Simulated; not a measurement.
W (bcc (W type), Im-3m) at seven volumes, LDA (plane waves, PAW), scaled uniformly. One row is withheld.

| V (Å³/atom) | P (GPa) |
|---|---|
| 14.035 | ? |
| 14.497 | 23.50 |
| 14.960 | 10.87 |
| 15.423 | 0.00 |
| 15.885 | -9.39 |
| 16.348 | -17.44 |
| 16.811 | -24.31 |

**Question.** Fit the shown pressures and predict the withheld one.

**Answer.** P = (3/2)B₀(x^(7/2) − x^(5/2))[1 + (3/4)(B′ − 4)(x − 1)] with x = (V₀/V)^(2/3). Least squares on the six rows gives V₀ = 15.422 Å³/atom, B₀ = 336 GPa, B′ = 4.03. At V = 14.035, x = 1.0648 and P = 38.29 GPa. The run itself gave 38.17 GPa.

Symmetry was held in the LDA relaxation. No spin polarisation was allowed. Scalar-relativistic: spin–orbit coupling is off unless named, which matters more the heavier the elements.

Potentials: the earlier of the program's two PAW sets. The files were generated under PBE; for other functionals the program regenerates the frozen cores, and for LDA and PBEsol the local potential too.
